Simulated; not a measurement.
PtS in space group P4_2/mmc (No. 131; Pt on 2c, S on 2e) at seven volumes, plane-wave PAW LDA, shape and atoms relaxed at each. One row is withheld.

```tsv
V (Å³/atom)	P (GPa)
16.336	16.39
16.875	10.18
17.413	4.74
17.952	0.00
18.490	-4.10
19.029	?
19.568	-10.62
```

**Question.** Fit the shown pressures and predict the withheld one.

**Answer.** Third-order Birch–Murnaghan: P = (3/2)B₀(x^(7/2) − x^(5/2))[1 + (3/4)(B′ − 4)(x − 1)] with x = (V₀/V)^(2/3). Least squares on the six rows gives V₀ = 17.954 Å³/atom, B₀ = 145.5 GPa, B′ = 3.78. At V = 19.029, x = 0.9620 and P = -7.58 GPa. The run itself gave -7.62 GPa.

The first step of the workflow began from a Materials Project structure, measured or hypothetical; the Crystallography Open Database files this formula in space group No. 131, but the cells were not matched. Its standing as an ambient phase is unchecked. The cell was relaxed with LDA under the symmetry of its start; its stability against distortions is not shown here. The run is not spin-polarised. Scalar-relativistic: spin–orbit coupling is off unless named, which matters more the heavier the elements.

Potentials: the later of the program's two PAW sets.
